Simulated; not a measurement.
Unnamed-code input:

Unnamed-code input:
```yaml
crystal:
  lattice:
    - [2.7400001704, 0.0, 0.0]
    - [-1.3700000852, 2.372909754, 0.0]
    - [0.0, 0.0, 4.32646]
  atoms:
    - { symbol: Os, position: [0.3333333333, 0.6666666667, 0.75] }
    - { symbol: Os, position: [0.6666666667, 0.3333333333, 0.25] }
kpoints:
  mp_grid: { grid: [14, 14, 8] }
basis: { xc_grid: 2 }
hamiltonian:
  xc: pbe
  dispersion: d3bj
  pseudopotentials: { paw: { folder: ./paw }, kind: paw }
scf:
  occupations: { method: gaussian, width: 0.1 }
relax:
  f_tol: 0.02
  max_steps: 150
  cell: {}
output: { eigenvalues: true }
```

Output (shortened):

```
Relaxation: its limit of steps is 150 (relax.max_steps)
Pseudopotentials: kind: paw
Pseudopotential: Os, paw, valence charge 16
Functional definition: PBE
Crystal: 2 atoms, lattice volume = 28.130 Å³
Basis set: ecut = 420 eV, 561 PW (Γ), exchange–correlation on 40×40×60 points (8 copies of the dense FFT grid, shifted against one another)
Bands: 20, of which v1, the nominal top of the filled ones, is band 16 counted from 1 (15 counted from 0)
Symmetry: 24 space group operations
Space group: P63/mmc (ITA 194), of the structure as read, at distance tolerance 3.0e-5 Å
k-points: 120 of 1568
Initial density: superposition of atomic densities (chi_scale 0.1, normalization cell)
Initial wavefunctions: pseudopotential atomic-orbital guess
Eigensolver: davidson
Functional: x = pbe(κ = 0.804, μ = 0.2195149727645171), c = pbe(β = 0.06672455060314922)
all-band conjugate gradients solve this SCF's bands
SCF 1 converged in 6 iterations: F = -22773.133917 eV  dr2 = 3.35e-8
relax step   1: F+E_penalty+E_count = -22773.13391683 eV  Δ(F+E_penalty+E_count) = +0.000e0 eV  max|allowed force component| = 6.939e-17 eV/Å  Δτ_max = 0.0000 Å  P = -1.426 GPa  Ω = 28.130 Å³  (6 SCF iters, dr2 threshold 1.00e-7 eV, accepted)
density extrapolation: transplant  |δρ|_rms = 4.175e-2 e/Å³  SAD shift = 1.494e-2 e/Å³
Crystal: 2 atoms, lattice volume = 27.835 Å³
Basis set: ecut = 420 eV, 537 PW (Γ), exchange–correlation on 40×40×60 points (8 copies of the dense FFT grid, shifted against one another)
Initial density: handed on by an earlier stage of this run
Initial wavefunctions: those handed on with the density
SCF 2 converged in 6 iterations: F = -22773.132699 eV  dr2 = 1.14e-13
relax step   2: F+E_penalty+E_count = -22773.13269863 eV  Δ(F+E_penalty+E_count) = +1.218e-3 eV  max|allowed force component| = 6.014e-17 eV/Å  Δτ_max = 0.0000 Å  P = +3.049 GPa  Ω = 27.835 Å³  energy of the carried Pulay correction = +2.355e-4 eV  (6 SCF …
density extrapolation: transplant  |δρ|_rms = 4.210e-2 e/Å³  SAD shift = 1.016e-2 e/Å³
Crystal: 2 atoms, lattice volume = 28.036 Å³
SCF 3 converged in 6 iterations: F = -22773.134439 eV  dr2 = 1.19e-13
relax step   3: F+E_penalty+E_count = -22773.13443879 eV  Δ(F+E_penalty+E_count) = -5.220e-4 eV  max|allowed force component| = 9.252e-17 eV/Å  Δτ_max = 0.0000 Å  P = -0.019 GPa  Ω = 28.036 Å³  energy of the carried Pulay correction = +7.529e-5 eV  (6 SCF iters, accepted)
Crystal: 2 atoms, lattice volume = 28.036 Å³
Initial wavefunctions: pseudopotential atomic-orbital guess (no wavefunctions were taken with the density)
SCF 4 converged in 7 iterations: F = -22773.134361 eV  dr2 = 3.44e-18
relax step   4: F+E_penalty+E_count = -22773.13436139 eV  Δ(F+E_penalty+E_count) = +7.741e-5 eV  max|allowed force component| = 7.864e-17 eV/Å  Δτ_max = 0.0000 Å  P = -0.017 GPa  Ω = 28.036 Å³  stress off target by 2.52e-2 GPa  SCF on the basis re-selected at …
SCF converged after 7 iterations
Stability not checked: this state was not tested for a lower state beside it, because too few of the mixer's solves of this state at the end of the SCF gave a …
Free energy (F): -22773.134361 eV
Harris-Foulkes:  -22773.134361 eV  (|F-HF|=3.64e-12)
Internal energy: -22773.125489 eV  (E = F + TS)
E sigma→0 (E₀):  -22773.129925 eV
Entropy (-TS):   -0.008872 eV (-4.436 meV/atom)
Fermi energy:    25.975995 eV
--- Per-component energies (eV) ---
  E_band       = -132.024657
  E_kinetic    = 984.666507
  E_local      = -1826.196435  (includes V_loc(G=0)·N_el)
  E_nonlocal   = 392.068688
  E_hartree    = 654.963106
  E_xc         = -468.216490
  E_vxc        = -493.123238  (∫ρ·V_xc dr)
  E_paw        = -18094.293512  (= ΣΔE_a)
  E_vpaw       = -499.367265  (= ΣTr[D̂ρ^β])
  E_aug_tail   = 0.000875  (compensation charges beyond the density's cutoff)
  E_ewald      = -4414.811726
  E_disp       = -1.306501  (pairwise vdW)
  E_smearing   = -0.008872  (= −TS)
  E_closure    =  0.000000  (closes the sum)
  Σ components = -22773.134361   (vs F -22773.134361, Δ=0.00e0)
--- Forces (eV/Å), atoms counted from 1 ---
  atom   1  Os     0.00000000     0.00000000     0.00000000
  atom   2  Os     0.00000000     0.00000000     0.00000000
  max |Σ_I F_I| component: 1.85e-17 eV/Å
--- Stress (GPa, compression-positive) ---
       -0.012634       0.000000       0.000000
        0.000000      -0.012634       0.000000
        0.000000       0.000000      -0.025159
  P = ⅓ Tr σ = -0.0168 GPa (-0.168 kbar)
  The stress holds the Pulay correction. Without it, at fixed plane waves, as pw.x and ABINIT print it: P = -0.1458 GPa
  The stress includes an estimate of the error left by incomplete SCF convergence (largest component 0.0000 GPa).
--- Band table (eV; the first three rows and the last of 120) ---
  k-point 0: bands = ["-60.7059", "-60.5901", "-20.6706", "-19.7377", "-19.7377", "-19.5592", "-19.5592", "-19.5046", "15.0040", "18.1594", "22.8934", "22.8934", "23.1657", "23.7386", "23.7386", "24.3757", "24.3757", "25.9730", "27.6358", "27.6358"]
  k-point 1: bands = ["-60.7015", "-60.5945", "-20.6287", "-19.7309", "-19.7309", "-19.5660", "-19.5660", "-19.5517", "15.2001", "18.1850", "22.7751", "22.7751", "23.0516", "23.6106", "23.6106", "24.6689", "24.6689", "25.3480", "27.6614", "27.6614"]
  k-point 2: bands = ["-60.6890", "-60.6072", "-20.5085", "-19.7117", "-19.7117", "-19.6847", "-19.5855", "-19.5855", "15.7595", "18.2046", "22.6119", "22.6119", "22.7609", "23.3035", "23.3035", "24.0487", "25.3320", "25.3320", "27.6360", "27.6360"]
  k-point 119: bands = ["-60.5844", "-60.5844", "-20.4409", "-20.4409", "-20.1458", "-20.1458", "-19.7120", "-19.7120", "19.9693", "19.9693", "21.0982", "21.0982", "22.5009", "22.5009", "24.6222", "24.6222", "27.6352", "27.6352", "33.8027", "33.8027"]
  band table: 20 of 20 bands, residual norms ≤ 1.0e-3 eV
--- Relaxed structure (3 steps of the walk, 2 accepted, 1 SCFs on fresh bases) ---
  F+E_penalty+E_count = -22773.13436139 eV   max|allowed force component| = 7.864e-17 eV/Å   (the final SCF, on the basis selected at the relaxed cell)
to start a new deck from the relaxed geometry:
  cell:  # Å, volume = 28.0356 Å³
    - [2.737557625775588, 0.0, 0.0]
    - [-1.368778812887794, 2.370794448245473, 0.0]
    - [0.0, 0.0, 4.31968525782982]
  atoms:
    - { symbol: Os, position: [0.33333333333333337, 0.6666666666666667, 0.75] }
    - { symbol: Os, position: [0.6666666666666667, 0.33333333333333337, 0.25] }
```

Cost: very roughly 15 core-seconds on shared cores.

Space group P6_3/mmc (hcp (Mg type)). The PBE+D3(BJ) relaxation kept the symmetry of its start. No spin polarisation was allowed. The pairwise dispersion correction was not fitted to metals. Scalar-relativistic: spin–orbit coupling is off unless named, which matters more the heavier the elements.

Potentials: the earlier of the program's two PAW sets.

The unnamed code is a plane-wave DFT program.
